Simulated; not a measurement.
Polymorphs of InGaSbAs, each relaxed with DFT-PBEsol with PAW potentials:

A: Pmm2
a = 4.302 Å, b = 4.316 Å, c = 12.225 Å, α = β = γ = 90.00°

```csv
atom,site,symmetry,x,y,z
In,1a,mm2,0.0000,0.0000,0.9916
As,1b,mm2,0.0000,0.5000,0.8676
In,1d,mm2,0.5000,0.5000,0.7426
As,1c,mm2,0.5000,0.0000,0.6176
Ga,1a,mm2,0.0000,0.0000,0.5097
Sb,1b,mm2,0.0000,0.5000,0.3849
Ga,1d,mm2,0.5000,0.5000,0.2595
Sb,1c,mm2,0.5000,0.0000,0.1356
```

B: Pmm2
a = 4.284 Å, b = 4.320 Å, c = 6.129 Å, α = 90.00°, β = 90.00°, γ = 90.00°

```
atom  site  symmetry       x       y       z
----  ----  --------  ------  ------  ------
In      1a       mm2  0.0000  0.0000  0.9825
As      1b       mm2  0.0000  0.5000  0.7337
Ga      1d       mm2  0.5000  0.5000  0.5165
Sb      1c       mm2  0.5000  0.0000  0.2704
```

### Question
Put the candidates in order of energy per atom at 0 K, lowest first, for PBEsol.

### Answer
A (+0 meV/atom), B (+12 meV/atom)

Typed or built starts, not in the databases checked: A; B. All cells were relaxed under the symmetry of their starts (and spin orders); stability against distortions was not tested throughout. Scalar-relativistic: spin–orbit coupling is off unless named, which matters more the heavier the elements.

Energies hold the estimated change up to a 700 eV cutoff; steps of a few meV lie near the error of the meshes.

Potentials: the earlier of the program's two PAW sets. The files were generated under PBE; for other functionals the program regenerates the frozen cores, and for LDA and PBEsol the local potential too.
